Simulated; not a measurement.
The relaxed structure here is a generated cell of SiC: the first start was made by placing the elements on the sites of a structure type, and the end was not matched to a known phase here, so it may be hypothetical. Known forms of SiC include space group No. 186, 216.

The end point of a relaxation of SiC. All values below come from PBEsol (plane waves to 420 eV, PAW, scalar-relativistic).

```cif
data_C2Si2
_chemical_formula_sum 'Si2 C2'
_space_group_name_H-M_alt 'P 1'
_space_group_IT_number 1
_cell_length_a 7.18750
_cell_length_b 7.18750
_cell_length_c 7.18750
_cell_angle_alpha 20.327
_cell_angle_beta 20.327
_cell_angle_gamma 20.327
loop_
_space_group_symop_operation_xyz
  'x, y, z'
loop_
_atom_site_label
_atom_site_type_symbol
_atom_site_fract_x
_atom_site_fract_y
_atom_site_fract_z
_atom_site_occupancy
Si1 Si 0.77444 0.77444 0.77444 1
C1 C 0.32398 0.32398 0.32398 1
C2 C 0.67602 0.67602 0.67602 1
Si2 Si 0.22556 0.22556 0.22556 1
```

**Question.** Determine the symmetry and give the standard cell with its independent sites.

**Answer.** Space group R-3m, hexagonal axes (No. 166); a = 2.5366 Å, b = 2.5366 Å, c = 21.1101 Å, α = 90.00°, β = 90.00°, γ = 120.00°

```json
[
 {"atom": "Si", "site": "6c", "symmetry": "3m", "x": "0.0000", "y": "0.0000", "z": "0.2256"},
 {"atom": "C", "site": "6c", "symmetry": "3m", "x": "0.0000", "y": "0.0000", "z": "0.3240"}
]
```

**Question.** Give the shortest distances between elements (the closest pairs, up to four, under 3.6 Å).

**Answer.** C–C 1.52 Å; C–Si 2.08 Å; Si–Si 2.54 Å.

| Quantity | Result |
|---|---|
| Volume per atom | 9.80 Å³ |
| Band gap | no gap (metallic) |
| Density of states at the Fermi level | about 0.24 states/eV/atom (0.05 eV Fermi–Dirac broadening, 21×21×21 k-mesh) |

No spin polarisation in the result.

The run could not lose the symmetry of its start, so the end can be a saddle point.

It was reached from a disturbed copy of a F-43m (No. 216) cell (zinc blende type), against which it lies +0.60 eV/atom.
